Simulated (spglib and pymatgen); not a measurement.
VCu3S4 structure problem

Space group P-43m (No. 215); a = 5.3699 Å, b = 5.3699 Å, c = 5.3699 Å, α = 90.00°, β = 90.00°, γ = 90.00°

```tsv
atom	site	symmetry	x	y	z
V	1a	-43m	0.0000	0.0000	0.0000
Cu	3d	-42.m	0.0000	0.0000	0.5000
S	4e	.3m	0.2371	0.2371	0.2371
```

Task: List the spots of the zero-order Laue zone for the beam along [100].

Result: one of each Friedel pair, out to 0.67 1/Å (kinematic intensities, thin crystal, no double diffraction; above 0.5 % of the strongest):

```json
[
 {"hkl": "010", "g (1/Å)": "0.186", "d (Å)": "5.370", "I (%)": "41"},
 {"hkl": "001", "g (1/Å)": "0.186", "d (Å)": "5.370", "I (%)": "41"},
 {"hkl": "020", "g (1/Å)": "0.372", "d (Å)": "2.685", "I (%)": "0.9"},
 {"hkl": "002", "g (1/Å)": "0.372", "d (Å)": "2.685", "I (%)": "0.9"},
 {"hkl": "021", "g (1/Å)": "0.416", "d (Å)": "2.401", "I (%)": "8.8"},
 {"hkl": "0 2 -1", "g (1/Å)": "0.416", "d (Å)": "2.401", "I (%)": "8.8"},
 {"hkl": "012", "g (1/Å)": "0.416", "d (Å)": "2.401", "I (%)": "8.8"},
 {"hkl": "0 1 -2", "g (1/Å)": "0.416", "d (Å)": "2.401", "I (%)": "8.8"},
 {"hkl": "022", "g (1/Å)": "0.527", "d (Å)": "1.899", "I (%)": "100"},
 {"hkl": "0 2 -2", "g (1/Å)": "0.527", "d (Å)": "1.899", "I (%)": "100"},
 {"hkl": "030", "g (1/Å)": "0.559", "d (Å)": "1.790", "I (%)": "2.7"},
 {"hkl": "003", "g (1/Å)": "0.559", "d (Å)": "1.790", "I (%)": "2.7"},
 {"hkl": "032", "g (1/Å)": "0.671", "d (Å)": "1.489", "I (%)": "9.1"},
 {"hkl": "0 3 -2", "g (1/Å)": "0.671", "d (Å)": "1.489", "I (%)": "9.1"},
 {"hkl": "023", "g (1/Å)": "0.671", "d (Å)": "1.489", "I (%)": "9.1"},
 {"hkl": "0 2 -3", "g (1/Å)": "0.671", "d (Å)": "1.489", "I (%)": "9.1"}
]
```

The structure is the DFT-relaxed one (GGA, GGA+U or r2SCAN) of Materials Project entry mp-3762. Worked out with spglib and pymatgen to 0.01 Å.
